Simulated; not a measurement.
A relaxed structure of Co. All values below come from PBE (plane waves to 420 eV, PAW, scalar-relativistic).

```xyz
2
Lattice="2.4939 0.0000 0.0000 -1.2470 2.1598 0.0000 0.0000 0.0000 4.0317" Properties=species:S:1:pos:R:3 pbc="T T T"
Co     1.2470     0.7199     3.0238
Co     0.0000     1.4399     1.0079
```

Q: Find the space group and the Wyckoff positions (tolerance 0.01 Å).

A: Space group P6₃/mmc (No. 194); a = b = 2.494 Å, c = 4.032 Å, α = β = 90.00°, γ = 120.00°

| atom | site | symmetry | x | y | z |
|---|---|---|---|---|---|
| Co | 2c | -6m2 | 0.3333 | 0.6667 | 0.2500 |

This is the hcp (Mg type).

Q: Give the shortest distances between elements (the closest pairs, up to four, under 3.6 Å).

A: Co–Co 2.48 Å.

```json
{
 "volume_per_atom": "10.86 Å³",
 "density": "9.01 g/cm³",
 "band_gap": "no gap (metallic)",
 "Density of states at the Fermi level": "about 0.92 states/eV/atom (0.05 eV Fermi–Dirac broadening, 21×21×12 k-mesh)",
 "magnetic_moment": "net 1.61 μB/atom, ferromagnetic"
}
```

Spin state reached: ferromagnetic (net 1.61 μB/atom), from parallel starting moments; other spin orders were not run from this start.

The run could not lose the symmetry of its start; a randomly shaken copy of 4 atoms returns to this structure.
